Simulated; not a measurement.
Zr2F2N:
```yaml
crystal:
  lattice:
    - [3.12838, 0.00000, 0.00000]
    - [-1.56419, 2.70926, 0.00000]
    - [0.00000, 0.00000, 37.00000]
  atoms:
    - { symbol: F, position: [0.00000, 0.00000, 0.42609] }
    - { symbol: Zr, position: [0.66667, 0.33333, 0.46335] }
    - { symbol: N, position: [0.00000, 0.00000, 0.50000] }
    - { symbol: Zr, position: [0.33333, 0.66667, 0.53665] }
    - { symbol: F, position: [0.00000, 0.00000, 0.57391] }
```
The run is spin-polarised; directions of the spins, atom by atom: 0 ↑ 0 ↑ 0.
The layer is periodic in x and y and isolated along z.

Relaxed with r²SCAN+D4.

Tabulate the total density of states from r²SCAN+D4 in a plane-wave PAW code.

States/eV per cell of 5 atoms, means over 0.25 eV bins, energy of the bin centre from the Fermi level.

```csv
E (eV),total
-7.85,19.71
-7.60,4.86
-7.35,0.00
-7.10,0.00
-6.85,0.00
-6.60,0.00
-6.35,2.03
-6.10,3.46
-5.85,1.19
-5.60,1.55
-5.35,7.33
-5.10,3.15
-4.85,5.29
-4.60,0.00
-4.35,0.00
-4.10,0.00
-3.85,0.00
-3.60,0.00
-3.35,0.00
-3.10,0.00
-2.85,0.00
-2.60,0.35
-2.35,0.91
-2.10,1.29
-1.85,1.28
-1.60,1.25
-1.35,1.13
-1.10,0.86
-0.85,0.70
-0.60,1.63
-0.35,1.52
-0.10,1.18
0.15,1.19
0.40,1.48
0.65,0.92
0.90,0.63
1.15,0.42
1.40,1.78
1.65,2.31
1.90,2.18
2.15,2.83
2.40,2.70
2.65,3.00
2.90,4.90
3.15,6.48
3.40,5.62
3.65,5.49
3.90,6.29
```

Space group P-3m1 (M2XT2 MXene (hcp sites)-type). The layer was typed in or built on a layer type; whether it exists free-standing was not checked. The cell was relaxed with r²SCAN+D4 under the symmetry of its start; its stability against distortions is not shown here. Spin order of the final state: ferromagnetic, not a proven ground state. Other orbital occupations within this spin state were not tried. No Hubbard U is applied. Scalar-relativistic: spin–orbit coupling is off unless named, which matters more the heavier the elements.

Potentials: the later of the program's two PAW sets.
